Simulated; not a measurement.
Property card for NiO

NiO:
```xyz
4
Lattice="1.4619 0.8440 4.7256 -1.4619 0.8440 4.7256 0.0000 -1.6880 4.7256" Properties=species:S:1:pos:R:3 pbc="T T T"
Ni     0.0000     0.0000     0.0000
O      0.0000     0.0000    10.6325
Ni     0.0000     0.0000     7.0884
O      0.0000     0.0000     3.5442
```
The run is spin-polarised; directions of the spins, atom by atom: ↑ 0 ↓ 0.

Space group R-3m (No. 166), nearly rock salt; conventional cell a = b = 2.9238 Å, c = 7.0884 Å, α = β = 90.00°, γ = 120.00°.

Method: PBEsol in a plane-wave PAW code. The cell and atoms are relaxed at this level. Other levels are named where they apply.

**Cell and energy**

| Quantity | Result |
|---|---|
| Volume per atom | 8.75 Å³ |
| Density | 7.09 g/cm³ |
| Formation energy from the elements (no fitted shifts) | -605 meV/atom |

**Electronic structure**

| Item | Value |
|---|---|
| Band gap | 0.73 eV (indirect) |
| Valence-band maximum | off the standard path, at k = (0.141, 0.328, 0.328) in fractions of the reciprocal vectors |
| Conduction-band minimum | off the standard path, at k = (0.258, 0.258, 0.479) in fractions of the reciprocal vectors |
| Direct gap at the conduction-band minimum | 0.95 eV |
| Electron effective mass | 0.90 mₑ (isotropic) |
| Hole effective mass | 0.48, 0.94, 7.5 mₑ (principal values) |

**Magnetism**

| Property | Result |
|---|---|
| Magnetic order | antiferromagnetic |
| Net moment | 0.00 μB per atom |

**Mechanics**

| Item | Result |
|---|---|
| Bulk modulus (Birch–Murnaghan fit) | 222 GPa |
| Pressure derivative B′ | 4.5 |

**Dielectric response**

| Property | Result |
|---|---|
| Electronic dielectric constant ε∞ (DFPT) | 22.0 (xx = yy), 22.7 (zz) |
| Born charges (a third of the trace) | Ni +2.32, O -2.32 e |

The cell lies within 0.08 Å of space group Fm-3m (rock salt), so the lower symmetry may be a remainder of the relaxation or due to the spin order. The cell was relaxed with PBEsol under the symmetry of its start, as lowered by the spin order. The final state is antiferromagnetic, chosen from 5 collinear starts compared on coarse meshes (ties went to the first, and starts can fall back to one state), not a proven ground state. Textbook magnetic order: antiferromagnetic. No Hubbard U is applied. Point labels and valley counts follow the cell and symmetry of the run, lower than the named group. The references are the lowest solids computed at this level, not always the standard phases (solids in place of the gases).

Potentials: the earlier of the program's two PAW sets. The files were generated under PBE; for other functionals the program regenerates the frozen cores, and for LDA and PBEsol the local potential too.
